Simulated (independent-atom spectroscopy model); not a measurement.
Data sheet for BaGa₂H₂ from an independent-atom model

Density 5.321 g/cm³ (from a cell in the Crystallography Open Database); formula mass 279 g/mol; mass fractions Ba 49.3 %, Ga 50.0 %, H 0.7 %.

**Electron mean free paths.** Computed with TPP-2M (inelastic) and free-atom Dirac partial waves (elastic, transport); the effective attenuation length for overlayers is L = λ(1 − 0.738 ω) with albedo ω = λ/(λ + λ_tr). The TPP-2M gap parameter is set to 0, which shortens the paths if the solid is an insulator. Both formulas are extrapolated above 2 keV.

TPP-2M valence count per formula unit: 10; free-electron plasmon energy 12.6 eV.

```tsv
energy (eV)	inelastic λ (nm)	elastic (nm)	transport (nm)	albedo	attenuation length (nm)
100	0.593	0.411	1.52	0.280	0.470
108	0.612	0.424	1.54	0.284	0.483
300	1.07	0.632	2.07	0.342	0.803
1000	2.55	1.17	6.54	0.280	2.02
1400	3.30	1.41	9.92	0.250	2.69
3000	6.08	2.18	27.6	0.181	5.27
8000	13.8	4.06	118	0.105	12.7
9040	15.3	4.40	142	0.097	14.2
```

**X-ray optical constants.** With n = 1 − δ + iβ, δ and β are computed by summing Henke factors over the formula unit; they are rough near edges. The attenuation length counts photoabsorption alone, and no critical angle is given where β exceeds 0.3 δ.

```
hν (eV)          δ          β  attenuation length (μm)  critical angle (°)
  524.9  2.010e-03  6.478e-04                    0.290                   –
 1253.6  4.156e-04  2.770e-04                    0.284                   –
   1530  3.474e-04  1.586e-04                    0.407                   –
   1740  2.843e-04  1.033e-04                    0.549                   –
   2930  1.064e-04  1.703e-05                     1.98               0.836
 5414.7  2.901e-05  3.759e-06                     4.85               0.436
   7270  1.738e-05  1.875e-06                     7.24               0.338
17479.3  3.121e-06  1.475e-07                     38.3               0.143
  27400  1.262e-06  2.676e-08                      135              0.0910
```

The total electron density is 1.38 per Å³.

**Electron-excited X-ray lines.** Calculated thin-foil intensities (RBEB ionisation, xraylib yields and rates) for an ideal detector. Only a fixed set of main lines is modelled (Kα, Kβ; from Sc Lℓ, Lη, Lα, Lβ1-4,6,15, Lγ1-3; from Gd Mα and Mβ, which are rough), and Siegbahn partners within 80 eV are merged at their weighted mean. Lines under 0.5 % are left out.

Conditions: 200 keV beam, spectrum up to 10 keV.

| energy (keV) | assignment | relative intensity |
| --- | --- | --- |
| 0.957 | Ga Lℓ | 5.2 |
| 0.984 | Ga Lη | 2.2 |
| 1.098 | Ga Lα1,2 | 100.0 |
| 1.125 | Ga Lβ1 | 45.5 |
| 1.193 | Ga Lβ3,4 | 5.6 |
| 3.954 | Ba Lℓ | 1.9 |
| 4.331 | Ba Lη | 0.60 |
| 4.465 | Ba Lα1,2 | 48.1 |
| 4.827 | Ba Lβ1 | 21.5 |
| 4.897 | Ba Lβ3,4 | 8.5 |
| 5.157 | Ba Lβ2,15 | 7.6 |
| 5.531 | Ba Lγ1 | 3.5 |
| 5.804 | Ba Lγ2,3 | 1.9 |
| 9.243 | Ga Kα1,2 | 92.1 |

**Photoelectron survey.** Simulated survey. Each area is atoms × Dirac-Hartree-Slater cross section × dipole angular factor (unpolarised light) × TPP-2M mean free path, with flat transmission and tabulated elemental binding energies, so there are no chemical shifts. The TPP-2M gap parameter is set to 0, which shortens the paths if the solid is an insulator. At this photon energy non-dipole terms are ignored and TPP-2M is extrapolated. Listed are full shells bound by more than 14 eV, with kinetic energy above 150 eV and area above 1 % of the strongest (a doublet is listed only if both partners pass the cuts on binding and kinetic energy, and then whole if its stronger partner passes 1 %); Auger lines and the 2s levels of N, O and F are left out, and shallow levels are bands in real solids.

Conditions: photon energy 9251.7 eV, 90° between source and analyser.

```tsv
binding energy (eV)	assignment	relative intensity
89.9	Ba 4d5/2	1.5
92.6	Ba 4d3/2	1.2
100.0	Ga 3p3/2	3.0
103.5	Ga 3p1/2	1.7
159.5	Ga 3s	7.2
178.6	Ba 4p3/2	6.4
192.0	Ba 4p1/2	3.7
253.5	Ba 4s	5.5
780.5	Ba 3d5/2	7.9
795.7	Ba 3d3/2	5.9
1063.0	Ba 3p3/2	28.7
1116.4	Ga 2p3/2	20.7
1137.0	Ba 3p1/2	16.5
1143.2	Ga 2p1/2	11.4
1293.0	Ba 3s	21.4
1299.0	Ga 2s	43.4
5247.0	Ba 2p3/2	100.0
5624.0	Ba 2p1/2	54.0
5989.0	Ba 2s	46.7
```
